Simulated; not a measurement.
An absorber needs a gap near the optimum for sunlight and strong absorption just above it, so that a thin film suffices.

The reference row is GaAs. The sun is a 5800 K black body (k_BT_s = 0.4998 eV). The spin–orbit shift found at the semilocal level is added to the hybrid gap.

Where the numbers come from: HSE06 gap: HSE06 on the r²SCAN cell, no spin–orbit coupling; spin–orbit shift: r²SCAN, with minus without spin–orbit coupling; the direct offset: r²SCAN; ε₁, ε₂: r²SCAN, independent particles, 0.5 eV above the lowest direct gap, on coarse k-meshes (GaAs: 7 × 7 × 7), so that ε₂, k and the depth are rough so near the edge.

Runs started from generated or typed cells of the structure named: GaAs. Not checked to be the ambient phase: Lu2CdS4 (spinel); Au2S (Pn-3m, cP6). SnO2 (Pa-3, cP12) is the high-pressure pyrite-type form, run here at zero pressure; the ambient phase is rutile. No claim is made that this is a known or stable phase: Cu2ZnSnS4 (I-42m, tI16). Over 15 meV/atom above the lowest phase of their formula at hand: SnO2 (Pa-3, cP12) (99 meV/atom, r²SCAN). Spin–orbit coupling is left out unless named.

Definitions used: gap = HSE06 + shift; ultimate efficiency u = x Σ_j e^(−jx)(x²/j + 2x/j² + 2/j³)/6.494, x = E_g/k_BT_s; k = √((|ε| − ε₁)/2); depth = 2.303 ħc/(2kE) = 227.2 nm·eV/(kE), at E = gap + direct offset + 0.5 eV.

| crystal | HSE06 gap (eV) | spin–orbit shift (eV) | direct minus fundamental gap (eV) | ε₁ | ε₂ | gap estimate (eV) | ultimate efficiency (%) | extinction k | 90 % absorption depth (nm) |
|---|---|---|---|---|---|---|---|---|---|
| SnO2 (Pa-3, cP12) | 2.57 | 0.01 | 0.09 | 4.83 | 0.73 | 2.580 | 17.8 | 0.1656 | 430 |
| GaAs (zinc blende), reference | 1.36 | −0.10 | 0.00 | 13.64 | 1.29 | 1.260 | 43.0 | 0.1744 | 740 |
| Cu2ZnSnS4 (I-42m, tI16) | 1.16 | −0.02 | 0.00 | 9.46 | 2.08 | 1.938 | 30.9 | 0.3361 | 280 |
| Lu2CdS4 (spinel) | 2.14 | −0.04 | 0.00 | 6.69 | 0.21 | 2.100 | 27.3 | 0.0406 | 2200 |
| Au2S (Pn-3m, cP6) | 2.90 | −0.44 | 0.00 | 11.13 | 1.88 | 2.460 | 20.0 | 0.2808 | 270 |
| ZnSnN2 (Pna2₁) | 1.34 | 0.00 | 0.00 | 7.38 | 1.93 | 1.340 | 42.2 | 0.3523 | 350 |

Task: A slip was made in one value of «gap estimate (eV)» and carried on. Locate it and redo the row.

Result: The row of Cu2ZnSnS4 (I-42m, tI16) shows 1.938. From its own inputs, E_g = 1.16 + (−0.02) = 1.140 eV. Carried on: u at x = 1.140/0.4998 = 43.8 %; absorption depth: 227.2/(0.3361 × (1.140 + 0.00 + 0.5)) = 410 nm. The other rows agree with the rules.

With the correction: By ultimate efficiency (highest first): Cu2ZnSnS4 (I-42m, tI16) (43.8 ± 0.96) ≈ GaAs (43.0 ± 1.5) ≈ ZnSnN2 (42.2 ± 1.9), Lu2CdS4 (spinel) (27.3 ± 4.7), Au2S (Pn-3m, cP6) (20.0 ± 5.5) ≈ SnO2 (Pa-3, cP12) (17.8 ± 4.5). The ± follows from allowances picked for this note (HSE06 gap 10 %, spin–orbit shift 0.03 eV, 2 % for the model), carried to first order and added in quadrature; ≈ joins neighbours closer than their two ± added in quadrature. At the edge of that rule, so that a last digit could turn the call: Au2S (Pn-3m, cP6) and Lu2CdS4 (spinel). 0 of the 5 others clearly beat the reference on this figure.

Only crystals whose lowest direct gap lies within 0.1 eV of the fundamental one, with a spin–orbit shift under 0.6 eV, were drawn. The ultimate efficiency counts each photon above the gap as the gap energy, so it bounds the detailed-balance limit from above and peaks near 1.1 eV. The spectrum is shifted rigidly; excitons, phonon-assisted absorption and defects are left out. Where several phases of a formula are at hand, those over 0.1 eV/atom above the lowest were not drawn (by r²SCAN where it compared them, else by the largest value; a layered or molecular lowest phase counts only with a dispersion term); other phases could lie lower still. Rows were sampled with a lean to familiar crystals, related or not, whatever their agreement with measurement; tables with many equal figures were not kept. Limits of the draw: gap of 0.6 to 2.8 eV and within 0.1 eV of direct, shift under 0.6 eV, ε₂ over 0.03; no layered crystals; no unfamiliar magnets, and cubic perovskites only if shown or known to be stable. As a rule kept out of such tables: 4f compounds, open-shell compounds run without a Hubbard term, cells found unstable in the tests at hand, cells close to a higher symmetry, and runs set to a pressure or over 12 % in volume from the crystal's fullest run.
